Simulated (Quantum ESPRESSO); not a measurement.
```
PdCl2
1.0
    3.69807     0.00000     0.10626
    0.00000     3.39813     0.00000
   -0.31399     0.00000    10.92711
Cl Pd
4 2
Direct
  0.35422   0.50000   0.36416
  0.64578   0.50000   0.63584
  0.14578   0.00000   0.86416
  0.85422   0.00000   0.13584
  0.00000   0.50000   0.00000
  0.50000   0.00000   0.50000
```

Cell and atoms were relaxed with PBE+D3(BJ) from Materials Project entry mp-1018888, within its symmetry.

### Question
What does PBEsol (Quantum ESPRESSO, PseudoDojo norm-conserving, 82 Ry, no spin-orbit coupling) give for the electronic structure near the Fermi level?

### Answer
The PBEsol gap is indirect, 0.59 eV, from Γ to 50 % of the way from Γ to X; the smallest direct gap is 1.12 eV. Spin-orbit splittings are left out.

Letters of k points follow the standard setting of the lattice, whose axes may be ordered differently from the printed cell.
